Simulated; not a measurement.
Q: Free-standing sheets of Te, α-tellurene (1T)-type layer and Ge2H, H-ended (001) 2×1 sheet of 4 planes layer are relaxed with PBE in a plane-wave PAW code. Aligned at the vacuum level, what band offsets and what type of junction result?

A: Te: VBM -5.15, CBM -4.48 eV; Ge2H: VBM -4.73, CBM -3.64 eV. Valence offset 0.42 eV (Ge2H higher), conduction offset 0.84 eV (Te lower): type II (staggered).

Natural alignment of Kohn–Sham levels: no interface dipole, strain or quasiparticle shift.

All cells were relaxed under the symmetry of their starts (and spin orders); stability against distortions was not tested throughout. Spin–orbit coupling is left out wherever it is not named. Constructed layers (a layer type filled with these elements): Te, α-tellurene (1T)-type layer; Ge2H, H-ended (001) 2×1 sheet of 4 planes layer.

Potentials: the later of the program's two PAW sets.

Edges and masses are those of Kohn–Sham bands, whose gap is no quasiparticle gap.
